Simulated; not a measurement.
Data:

HgI:
Space group I4/mmm (No. 139); a = 5.2533 Å, b = 5.2533 Å, c = 11.8001 Å, α = 90.00°, β = 90.00°, γ = 90.00°

```json
[
 {"atom": "Hg", "site": "4e", "symmetry": "4mm", "x": "0.0000", "y": "0.0000", "z": "0.1122"},
 {"atom": "I", "site": "4e", "symmetry": "4mm", "x": "0.0000", "y": "0.0000", "z": "0.3452"}
]
```
(The calculation used a cell of 4 atoms; values per cell refer to that cell.)

This is the PBE-relaxed structure.

Task: All from PBE (plane waves, PAW), unless another level is named. Give the smallest direct gap on the standard path.

Result: 2.01 eV.

Task: Give the weight of the valence-edge state by species (Voronoi cells).

Result: I 89 %, Hg 11 %.

Task: Give the conduction-band minimum.

Result: on the Γ–M line, 59 % of the way from Γ (2 equivalent valleys).

The workflow started from an entry of the Crystallography Open Database (COD). Its standing as an ambient phase is unchecked. The PBE relaxation kept the symmetry of its start; its stability against distortions is not shown here. The volume lies over 15 % above that of the usual cell of this phase: another minimum, or an error of the functional. A crystal of weakly bound molecules computed without a dispersion correction: the cell and the soft elastic constants depend strongly on that. Spin–orbit coupling is left out wherever it is not named.

Potentials: the later of the program's two PAW sets.
